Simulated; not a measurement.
K2HfF6:
```
CELL_PARAMETERS angstrom
      0.00000     4.09824     4.09824
      4.09824     0.00000     4.09824
      4.09824     4.09824     0.00000
ATOMIC_POSITIONS crystal
  K  0.25000 0.25000 0.25000
  K  0.75000 0.75000 0.75000
  Hf 0.00000 0.00000 0.00000
  F  0.75917 0.24083 0.75917
  F  0.24083 0.75917 0.24083
  F  0.75917 0.24083 0.24083
  F  0.24083 0.75917 0.75917
  F  0.75917 0.75917 0.24083
  F  0.24083 0.24083 0.75917
```

Cartesian axes are those of the cell as given.

Q: Give the high-frequency dielectric tensor and the Born effective charge tensors of the independent atoms from DFPT, DFT-LDA with PAW potentials.

A: 
ε∞:
```
2.18  0.00  0.00
0.00  2.18  0.00
0.00  0.00  2.18
```
Z* of atom 1 (K), rows: field, columns: displacement, in e:
```
1.19  0.00  0.00
0.00  1.19  0.00
0.00  0.00  1.19
```
Z* of atom 3 (Hf), rows: field, columns: displacement, in e:
```
4.05  0.00  0.00
0.00  4.05  0.00
0.00  0.00  4.05
```
Z* of atom 4 (F), rows: field, columns: displacement, in e:
```
-0.82   0.00   0.00
 0.00  -1.58   0.00
 0.00   0.00  -0.82
```

Space group Fm-3m. The first step of the workflow began from a Materials Project structure, measured or hypothetical; the Crystallography Open Database copy checked does not list it. Whether it is the stable phase at ambient conditions was not checked. The LDA relaxation kept the symmetry of its start. At this level the phase is dynamically unstable (imaginary phonons). The run is not spin-polarised. Scalar-relativistic: spin–orbit coupling is off unless named, which matters more the heavier the elements.

Potentials: the later of the program's two PAW sets.
